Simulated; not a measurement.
A run. Input:

Input:
```yaml
crystal:
  lattice:
    - [3.5173456942, 0.0, 0.0]
    - [-1.7586728471, 3.0461107251, 0.0]
    - [0.0, 0.0, 5.5381831602]
  atoms:
    - { symbol: Tl, position: [0.3333333333, 0.6666666667, 0.75] }
    - { symbol: Tl, position: [0.6666666667, 0.3333333333, 0.25] }
kpoints:
  mp_grid: { grid: [13, 13, 8] }
hamiltonian:
  xc: r2scan
  dispersion: d4
  pseudopotentials: { paw: { folder: ./paw }, kind: paw }
scf:
  occupations: { method: gaussian, width: 0.1 }
relax:
  f_tol: 0.01
  max_steps: 60
  cell: { stress_tol: 0.008 }
output: { eigenvalues: true }
```

Output (shortened):

```
Pseudopotential: Tl, paw, valence charge 13
Functional definition: r2SCAN
Crystal: 2 atoms, lattice volume = 59.337 Å³
Basis set: ecut = 500 eV, 1497 PW (Γ), exchange–correlation on 108×108×180 points (64 copies of the dense FFT grid, shifted against one another)
Bands: 17, of which v1, the nominal top of the filled ones, is band 13 counted from 1 (12 counted from 0)
Symmetry: 24 space group operations
Space group: P63/mmc (ITA 194), of the structure as read, at distance tolerance 3.9e-5 Å
k-points: 105 of 1352
SCF 1 converged in 7 iterations: F = -22921.083921 eV  dr2 = 1.13e-8
relax step   1: F+E_penalty+E_count = -22921.08392069 eV  Δ(F+E_penalty+E_count) = +0.000e0 eV  max|allowed force component| = 6.708e-17 eV/Å  Δτ_max = 0.0000 Å  P = -0.081 GPa  Ω = 59.337 Å³  (7 SCF iters, dr2 threshold 1.00e-7 eV, accepted)
Crystal: 2 atoms, lattice volume = 59.220 Å³
SCF 2 converged in 4 iterations: F = -22921.084069 eV  dr2 = 2.66e-9
relax step   2: F+E_penalty+E_count = -22921.08406935 eV  Δ(F+E_penalty+E_count) = -1.487e-4 eV  max|allowed force component| = 6.476e-17 eV/Å  Δτ_max = 0.0000 Å  P = -0.019 GPa  Ω = 59.220 Å³  energy of the carried Pulay correction = +2.424e-6 eV  (4 SCF …
Crystal: 2 atoms, lattice volume = 59.027 Å³
Basis set: ecut = 500 eV, 1485 PW (Γ), exchange–correlation on 108×108×180 points (64 copies of the dense FFT grid, shifted against one another)
SCF 3 converged in 7 iterations: F = -22921.084115 eV  dr2 = 1.75e-8
relax step   3: F+E_penalty+E_count = -22921.08411527 eV  Δ(F+E_penalty+E_count) = -4.591e-5 eV  max|allowed force component| = 2.776e-17 eV/Å  Δτ_max = 0.0000 Å  P = +0.060 GPa  Ω = 59.027 Å³  energy of the carried Pulay correction = +7.397e-6 eV  (7 SCF …
Crystal: 2 atoms, lattice volume = 59.156 Å³
Basis set: ecut = 500 eV, 1473 PW (Γ), exchange–correlation on 108×108×180 points (64 copies of the dense FFT grid, shifted against one another)
SCF 4 converged in 6 iterations: F = -22921.084300 eV  dr2 = 2.72e-8
relax step   4: F+E_penalty+E_count = -22921.08430032 eV  Δ(F+E_penalty+E_count) = -1.850e-4 eV  max|allowed force component| = 4.163e-17 eV/Å  Δτ_max = 0.0000 Å  P = +0.001 GPa  Ω = 59.156 Å³  energy of the carried Pulay correction = +4.254e-6 eV  (6 SCF …
Crystal: 2 atoms, lattice volume = 59.158 Å³
SCF 5 converged in 4 iterations: F = -22921.084306 eV  dr2 = 1.45e-9
relax step   5: F+E_penalty+E_count = -22921.08430605 eV  Δ(F+E_penalty+E_count) = -5.731e-6 eV  max|allowed force component| = 4.048e-17 eV/Å  Δτ_max = 0.0000 Å  P = -0.003 GPa  Ω = 59.158 Å³  energy of the carried Pulay correction = +4.335e-6 eV  (4 SCF …
Crystal: 2 atoms, lattice volume = 59.158 Å³
SCF 6 converged in 6 iterations: F = -22921.084302 eV  dr2 = 2.20e-13
relax step   6: F+E_penalty+E_count = -22921.08430211 eV  Δ(F+E_penalty+E_count) = +3.939e-6 eV  max|allowed force component| = 4.452e-17 eV/Å  Δτ_max = 0.0000 Å  P = -0.003 GPa  Ω = 59.158 Å³  stress off target by 3.16e-3 GPa  SCF on the basis re-selected at …
SCF converged after 6 iterations
Free energy (F): -22921.084302 eV
Harris-Foulkes:  -22921.084302 eV  (|F-HF|=3.64e-12)
Internal energy: -22921.080148 eV  (E = F + TS)
E sigma→0 (E₀):  -22921.082225 eV
Entropy (-TS):   -0.004154 eV (-2.077 meV/atom)
Fermi energy:    10.168893 eV
--- Per-component energies (eV) ---
  E_band       = -4.346303
  E_kinetic    = 532.537420
  E_local      = -1660.529473  (includes V_loc(G=0)·N_el)
  E_nonlocal   = 631.780013
  E_hartree    = 618.108455
  E_xc         = -348.147440
  E_vxc        = -269.195736  (∫ρ·V_xc dr)
  E_paw        = -20424.254073  (= ΣΔE_a)
  E_vpaw       = -494.310789  (= ΣTr[D̂ρ^β])
  E_aug_tail   = -0.000033  (compensation charges beyond the density's cutoff)
  E_vtau       = 19.155363  (kinetic-family band-sum trace: ∫τ·v_τ [+ j·A + Jᵃ·Aᵃ] dr)
  E_ewald      = -2272.430248
  E_disp       = -0.223877  (pairwise vdW)
  E_core_change = 2.079107  (= ΣΔE_core)
  E_smearing   = -0.004154  (= −TS)
  E_closure    = 0.000000  (closes the sum)
  Σ components = -22921.084302   (vs F -22921.084302, Δ=0.00e0)
--- Forces (eV/Å), atoms counted from 1 ---
  atom   1  Tl     0.00000000     0.00000000     0.00000000
  atom   2  Tl     0.00000000     0.00000000     0.00000000
  max |Σ_I F_I| component: 2.31e-18 eV/Å
--- Stress (GPa, compression-positive) ---
       -0.002943       0.000000       0.000000
        0.000000      -0.002943       0.000000
        0.000000       0.000000      -0.003156
  P = ⅓ Tr σ = -0.0030 GPa (-0.030 kbar)
--- Band table (eV; the first three rows and the last of 105) ---
  k-point 0: bands = ["-2.2465", "-2.0461", "-2.0351", "-2.0351", "-1.9849", "-1.9849", "-1.9288", "-1.9288", "-1.6022", "-1.6022", "-0.1259", "4.7473", "7.3506", "18.0261", "18.0261", "20.1205", "20.1205"]
  k-point 1: bands = ["-2.2363", "-2.0515", "-2.0515", "-2.0485", "-1.9937", "-1.9937", "-1.8980", "-1.8980", "-1.6077", "-1.6077", "-0.0392", "4.1408", "8.1306", "18.0958", "18.0958", "20.0077", "20.0377"]
  k-point 2: bands = ["-2.2079", "-2.0721", "-2.0721", "-2.0594", "-2.0163", "-2.0163", "-1.8364", "-1.8364", "-1.6257", "-1.6257", "0.2258", "3.1106", "9.6798", "17.8981", "18.2993", "18.2993", "19.7970"]
  k-point 104: bands = ["-2.1937", "-2.1937", "-1.9768", "-1.9768", "-1.8912", "-1.8912", "-1.8109", "-1.8109", "-1.5870", "-1.5870", "5.6069", "5.6069", "9.1614", "9.1614", "10.6606", "10.6606", "17.7250"]
--- Relaxed structure (5 steps of the walk, 5 accepted, 1 SCFs on fresh bases) ---
  F+E_penalty+E_count = -22921.08430211 eV   max|allowed force component| = 4.452e-17 eV/Å   (the final SCF, on the basis selected at the relaxed cell)
  cell:  # Å, volume = 59.1578 Å³
    - [3.500791357817881, 0.0, 0.0]
    - [-1.7503956789089405, 3.031774249219304, 0.0]
    - [0.0, 0.0, 5.573771279479135]
  atoms:
    - { symbol: Tl, position: [0.33333333333333326, 0.6666666666666665, 0.7500000000000002] }
    - { symbol: Tl, position: [0.6666666666666665, 0.33333333333333326, 0.25000000000000006] }
```

Cost: around 70 core-seconds (rough) on shared cores.

Space group P6_3/mmc (hcp (Mg type)). The cell was relaxed with r²SCAN+D4 under the symmetry of its start. The pairwise dispersion correction was not fitted to metals. Scalar-relativistic: spin–orbit coupling is off unless named, which matters more the heavier the elements.

Potentials: the earlier of the program's two PAW sets. The files were generated under PBE; for other functionals the program regenerates the frozen cores, and for LDA and PBEsol the local potential too.

The program is a plane-wave DFT code.
